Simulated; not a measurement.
A plane-wave DFT run (scalar-relativistic PAW potentials unless the input names others): input and command.

```yaml
crystal:
  lattice:
    - [3.5010285357, 0.0, 0.0]
    - [-1.7505142678, 3.0319796513, 0.0]
    - [0.0, 0.0, 12.0040433445]
  atoms:
    - { symbol: HFx, position: [0.3333333333, 0.6666666667, 0.6056468713] }
    - { symbol: Hf, position: [0.6666666667, 0.3333333333, 0.1056468713] }
    - { symbol: Hf, position: [0.3333333333, 0.6666666667, 0.8943531287] }
    - { symbol: Hf, position: [0.6666666667, 0.3333333333, 0.3943531287] }
    - { symbol: Os, position: [0.3333333333, 0.6666666667, 0.25] }
    - { symbol: Os, position: [0.6666666667, 0.3333333333, 0.75] }
basis:
  ecutwfc: 420
kpoints:
  mp_grid: { grid: [12, 12, 4] }
hamiltonian:
  xc: pbe
scf:
  occupations: { method: gaussian, width: 0.1 }
  max_iter: 50
output:
  forces: true
  eigenvalues: true
  stress: true
```

```bash
dft run input.yaml --threads 1 --pin off --max-ram 2560MiB --backend cpu --events-out ev --progress --plain --runs-dir out
```

Task: What is wrong with this input?

Result: The program refuses it, because of an unknown element (crystal.atoms[0].symbol: "Hf" → "HFx"). With the sound run's settings it is accepted.

Abridged log:
```
Error: YAML parse error: error: line 7 column 17: `HFx` is not an element symbol (H … Og, case-exact)
 --> <input>:7:17
  |
5 |     - [0.0, 0.0, 12.0040433445]
6 |   atoms:
7 |     - { symbol: HFx, position: [0.3333333333, 0.6666666667, 0.6056468713] }
  |                 ^ `HFx` is not an element symbol (H … Og, case-exact)
8 |     - { symbol: Hf, position: [0.6666666667, 0.3333333333, 0.1056468713] }
9 |     - { symbol: Hf, position: [0.3333333333, 0.6666666667, 0.8943531287] }
  |
```